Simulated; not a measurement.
## AuCu3-type EuZn₃

Computed with an electronic-structure code (plane waves, PAW, 420 eV cutoff): PBE+U (U_eff = 6 eV on Eu 4f), scalar-relativistic, collinear spin, Γ-centred 6×6×6 mesh, 0.05 eV Gaussian smearing. The datasets are the program's generated set soft_2.

```cif
data_structure
_symmetry_space_group_name_H-M 'P 1'
_symmetry_Int_Tables_number 1
_cell_length_a 4.4733
_cell_length_b 4.4733
_cell_length_c 4.4733
_cell_angle_alpha 90.000
_cell_angle_beta 90.000
_cell_angle_gamma 90.000
_cell_volume 89.51
loop_
_atom_site_label
_atom_site_type_symbol
_atom_site_fract_x
_atom_site_fract_y
_atom_site_fract_z
_atom_site_occupancy
Eu1 Eu 0.00000 0.00000 0.00000 1
Zn1 Zn 0.00000 0.50000 0.50000 1
Zn2 Zn 0.50000 0.50000 0.00000 1
Zn3 Zn 0.50000 0.00000 0.50000 1
```

The start was a prototype's sites filled with these elements, not a measured cell.

Magnetic state: ferromagnetic, site spin moments Eu 6.95; Zn 0.06 μB.

The cell above was scaled in volume, its shape and atoms being fixed by the lattice's symmetry. Energies are counted from the cell above.

| V (Å³/atom) | ΔE (meV/atom) | P from the stress (GPa) |
| --- | --- | --- |
| 21.147 | 8.28 | 2.33 |
| 21.483 | 4.16 | 1.60 |
| 21.931 | 0.95 | 0.73 |
| 22.378 | 0.00 | -0.04 |
| 22.826 | 1.12 | -0.72 |
| 23.273 | 4.02 | -1.31 |
| 23.945 | 11.20 | -2.08 |
| 24.616 | 21.26 | -2.72 |

Do the energies and the pressures agree? Compare −ΔE/ΔV between neighbouring points (1 meV/Å³ = 0.1602 GPa) with the mean of their pressures.

```csv
interval (Å³/atom),−ΔE/ΔV (GPa),mean P (GPa)
21.15 to 21.48,2.0,2.0
21.48 to 21.93,1.2,1.2
21.93 to 22.38,0.3,0.3
22.38 to 22.83,-0.4,-0.4
22.83 to 23.27,-1.0,-1.0
23.27 to 23.94,-1.7,-1.7
23.94 to 24.62,-2.4,-2.4
```
They differ by 0.02 GPa at most.

What do the two routes give for V0, B0 and B0′?

A third-order Birch–Murnaghan fit of the energies: V0 = 22.35 Å³/atom, B0 = 36 GPa, B0′ = 5.5. A polynomial of P in ln V, with B = −dP/d ln V at P = 0: V0 = 22.36 Å³/atom, B0 = 36 GPa, B0′ = 5.3.

B0·V0 = 36.5 GPa × 22.35 Å³ = 5.09 eV/atom sets the scale: near the minimum ΔE ≈ ½ B0 V0 x², with x = V/V0 − 1, and a pressure of 0.4 GPa squeezes the volume by about 1 %. At the ends of the curve: x = −5.4 % predicts 7.3 meV/atom and the run gives 8.3; x = +10.2 % predicts 26.2 meV/atom and the run gives 21.3. The lopsidedness is anharmonic: atoms resist being pushed together more than being pulled apart.

Spin–orbit coupling, which matters for such heavy elements, is left out. The run wasn't fully tested for a lower electronic state. Site moments are of spin, integrated over atomic spheres. The moments were started parallel, and the real magnetic order may be another.

Run times: 8 of the runs behind this (inputs of 4 atoms) needed 7.8 to 25 s of wall time each (median 8.6 s), on 2 threads of Arm Neoverse V2. Launch command: `dft run input.yaml --threads 2 --pin off --max-ram 2662MiB --backend cpu --events-out ev --progress --plain --runs-dir out`. The hosts were shared with other jobs. The program was a development build.
